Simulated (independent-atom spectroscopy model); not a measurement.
Model calculation of the angle-resolved photoelectron peak ratio of a uniform film on a substrate, with effective attenuation lengths from TPP-2M inelastic mean free paths (nominal band gaps) corrected for elastic scattering by the single-scattering albedo, Dirac-Hartree-Slater cross sections, magic-angle geometry in the dipole approximation. Angles are from the surface normal. Film In₂O₃ (6.53 g/cm³) on InP (4.81 g/cm³), photon energy 1486.7 eV, peaks O 1s (film) and P 2s (substrate).

Attenuation lengths: 1.48 nm for the film peak in the film, 1.91 nm for the substrate peak in the film and 2.38 nm in the substrate.

Question: The model is R = R∞·[1 − exp(−d/(L_f cos θ))]/exp(−d/(L_s cos θ)), with L_f and L_s the lengths of the film and substrate peaks in the film, and R∞ = 3.258 the ratio of the two bulk signals. How thick is the film?

```
emission angle (°)  film/substrate ratio
                 0                  1.83
                10                  1.86
                20                  1.97
                30                  2.16
                40                  2.50
                45                  2.76
                50                  3.11
                55                  3.59
```

Answer: d = 0.72 nm. At normal emission 1 − exp(−d/L_f) = 0.385 and exp(−d/L_s) = 0.686, which gives R ≈ 1.83.
